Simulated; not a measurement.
ZnO (NiAs type, space group No. 194) under volume change, r²SCAN in a plane-wave PAW code, shape and atoms relaxed at each volume.

```json
[
 {"V (Å³/atom)": "8.952", "E − E(relaxed) (meV/atom)": "55.3", "P (GPa)": "21.76", "gap on the k-mesh (eV)": "1.85"},
 {"V (Å³/atom)": "9.247", "E − E(relaxed) (meV/atom)": "23.2", "P (GPa)": "13.31", "gap on the k-mesh (eV)": "1.68"},
 {"V (Å³/atom)": "9.542", "E − E(relaxed) (meV/atom)": "5.5", "P (GPa)": "6.12", "gap on the k-mesh (eV)": "1.51"},
 {"V (Å³/atom)": "9.837", "E − E(relaxed) (meV/atom)": "0.0", "P (GPa)": "0.00", "gap on the k-mesh (eV)": "1.35"},
 {"V (Å³/atom)": "10.133", "E − E(relaxed) (meV/atom)": "?", "P (GPa)": "?", "gap on the k-mesh (eV)": "?"},
 {"V (Å³/atom)": "10.428", "E − E(relaxed) (meV/atom)": "18.7", "P (GPa)": "-9.63", "gap on the k-mesh (eV)": "1.07"},
 {"V (Å³/atom)": "10.723", "E − E(relaxed) (meV/atom)": "?", "P (GPa)": "?", "gap on the k-mesh (eV)": "?"}
]
```

Question: Some entries are withheld; supply them.

Answer: 
- 10.133, E − E(relaxed) (meV/atom): 4.9
- 10.133, P (GPa): -5.21
- 10.133, gap on the k-mesh (eV): 1.21
- 10.723, E − E(relaxed) (meV/atom): 40.0
- 10.723, P (GPa): -13.38
- 10.723, gap on the k-mesh (eV): 0.94

Question: What does a third-order Birch–Murnaghan fit give for V₀, B₀ and B′?

Answer: V₀ = 9.84 Å³/atom, B₀ = 188 GPa, B′ = 4.4.

Question: How does the gap respond to pressure near equilibrium?

Answer: dE_g/d ln V ≈ -5.0 eV, so dE_g/dP = −(dE_g/d ln V)/B₀ ≈ 27 meV/GPa (for the gap sampled on this mesh).

Space group P6_3/mmc (NiAs type). The start of the workflow was typed in or built on a structure type; the Crystallography Open Database copy checked does not list it. It is not the phase usual at ambient conditions (space group No. 186). The r²SCAN relaxation kept the symmetry of its start; its stability against distortions is not shown here.

Potentials: the earlier of the program's two PAW sets. The files were generated under PBE; for other functionals the program regenerates the frozen cores, and for LDA and PBEsol the local potential too.
